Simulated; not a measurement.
**Is this NaHfO stable against decomposition?**

Method: DFT PBE, scalar-relativistic, plane waves, PAW. Settings: cutoff 420 eV, Γ-centred meshes spaced at most about 0.3 Å⁻¹, and about 0.25 Å⁻¹ or finer for metals (2π included), Gaussian smearing. No spin polarisation.

Energies over the elements count from the elements' standard structures at the same level (O₂ as a molecule), with no fitted energy shifts.

All energies are static (0 K, no zero-point motion). These runs have no spin–orbit coupling, which can matter for Hf.

The competitors are the elements and 6 reference phases of this chemical system (from databases or known types, among them HfO2, HfO3), relaxed at the same level; some compounds that the Crystallography Open Database lists aren't among them, so the margin is a lower bound.

The candidate was reached from: LuCoC type (P4_2/mmc).

```
Na Hf O
1.0
     3.99637    0.00000    0.00000
     0.00000    3.99637    0.00000
     0.00000    0.00000    7.66518
Na Hf O
2 2 2
Direct
  0.00000 0.00000 0.75000
  0.00000 0.00000 0.25000
  0.50000 0.50000 0.00000
  0.50000 0.50000 0.50000
  0.50000 0.00000 0.50000
  0.00000 0.50000 0.00000
```

The lowest competing mixture at this composition:

```tsv
phase	space group	source	share of atoms	ΔE_f (eV/atom)
Na	-	element	0.3333	-0.0014
Hf	-	element	0.1667	-0.0012
HfO2	P2_1/c (No. 14)	COD	0.5000	-3.461
```

The lowest database cells of Na (-0.0014) and Hf (-0.0012) lie slightly below the reference, hence the non-zero entries.

Task: What are the hull's energy here, the candidate's formation energy and its margin?

Result: The hull lies at -1.731 eV/atom, the weighted sum of the last column. The candidate has -1.106 eV/atom, which is at least 0.62 eV/atom above it. The candidate matches no cell in the subsets of the Crystallography Open Database and the Materials Project at hand. The margin is far too high for a likely synthesis.
